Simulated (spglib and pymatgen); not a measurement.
Simulated powder pattern, Fe Kα, λ = 1.93735 Å (kinematic, ideal powder, no thermal factors, no anomalous dispersion; the 14 strongest lines at most, above 1 %, up to 2θ = 90°):

| 2θ (°) | I/Imax (%) |
|---|---|
| 34.24 | 15 |
| 34.38 | 19 |
| 35.27 | 49 |
| 35.48 | 63 |
| 36.05 | 83 |
| 36.20 | 25 |
| 36.73 | 35 |
| 37.01 | 18 |
| 40.00 | 10 |
| 59.24 | 17 |
| 59.85 | 23 |
| 60.01 | 100 |
| 63.00 | 17 |
| 72.04 | 67 |

### Question
To which candidate does the pattern belong?
A. ZnS, P3m1 (No. 156), a = b = 3.8079 Å, c = 49.8181 Å, α = β = 90.00°, γ = 120.00°
B. ZnS, P3m1 (No. 156), a = b = 3.8073 Å, c = 49.8454 Å, α = β = 90.00°, γ = 120.00°
C. ZnS, P3m1 (No. 156), a = b = 3.8069 Å, c = 49.8389 Å, α = β = 90.00°, γ = 120.00°
D. ZnS, R3m, hexagonal axes (No. 160), a = b = 3.8739 Å, c = 169.0429 Å, α = β = 90.00°, γ = 120.00°

### Answer
D, ZnS, R3m, hexagonal axes (No. 160), a = b = 3.8739 Å, c = 169.0429 Å, α = β = 90.00°, γ = 120.00°

Other candidates: ZnS, DFT-relaxed, Materials Project mp-555779; ZnS, DFT-relaxed, Materials Project mp-556775; ZnS, DFT-relaxed, Materials Project mp-556950.

Coordinates from mp-1199343 of the Materials Project (computed, not measured). By spglib and pymatgen, symprec 0.01 Å.
